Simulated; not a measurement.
Consider the following.

K2PtCl4:
```
K2PtCl4
1.0
    7.03320     0.00000     0.00000
    0.00000     7.03320     0.00000
    0.00000     0.00000     4.12770
K Pt Cl
2 1 4
Direct
  0.00000   0.50000   0.50000
  0.50000   0.00000   0.50000
  0.00000   0.00000   0.00000
  0.23277   0.76723   0.00000
  0.76723   0.23277   0.00000
  0.23277   0.23277   0.00000
  0.76723   0.76723   0.00000
```

This is the r²SCAN-relaxed structure.

Problem. All from plane-wave PAW r²SCAN, unless another level is named. Give the Bader charges.

Solution. K +0.87, Pt +0.56, Cl -0.58 e.

Space group P4/mmm. The workflow started from a Materials Project entry (that database holds measured and hypothetical structures alike); the Crystallography Open Database files this formula in space group No. 123, but the cells were not matched. Whether it is the stable phase at ambient conditions was not checked. The r²SCAN relaxation kept the symmetry of its start; whether a distortion lowers the energy is not shown. No spin polarisation was allowed. Scalar-relativistic: spin–orbit coupling is off unless named, which matters more the heavier the elements.

Potentials: the later of the program's two PAW sets.
